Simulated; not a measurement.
Computed with an electronic-structure code (plane waves, PAW, 420 eV cutoff): PBE+U (U_eff = 3 eV on X's open shell), scalar-relativistic, collinear spin, 8×8×6 k-mesh, Gaussian smearing of 0.05 eV; PAW files: the program's generated set soft_2.

The calculation on XAg, where X is one element, gave:

```
Space group                                  : Cmcm (No. 63)
Conventional cell                            : a = 3.615 Å, b = 12.228 Å, c = 4.642 Å, α = 90.00°, β = 90.00°, γ = 90.00°
Volume                                       : 25.65 Å³/atom
Band gap                                     : zero (metallic)
Density of states at the Fermi level         : 1.1 states/(eV·atom)
Magnetic state                               : ferromagnetic (the only order tried)
Site spin moments                            : X 1.03 μB
Spin moment of the cell                      : 2.46 μB
Bader charges                                : X 0.85; Ag -0.85 e
f electrons (orthogonalised atomic orbitals) : X 1.32
```

Sites: X on 4c, Ag on 4c.

Question: Which element is X?
A. Th
B. Pa
C. Ra
D. At

Answer: B. X is Pa, so the compound is PaAg.

The cell came from substitution into a structure type; no database entry of this phase was matched, which doesn't show that none exists.

Open d and f shells can converge to several self-consistent states; this is the one that the run reached. Scalar-relativistic only: spin–orbit splittings of the heavy atoms' levels are missing. Site moments are of spin, integrated over atomic spheres. A U this large suits insulating oxides and halides; in metallic or weakly ionic compounds it tends to overlocalise the f shell and to swell the cell, often by several per cent. Moments, order and f weight that it makes in a metal aren't predictions. The moments were started parallel, and the real magnetic order may be another.

Timing: the run behind this (4 atoms in its input, 2 SCF iterations) took 86 s of wall time on 2 threads (processor not recorded). The program was a development build.
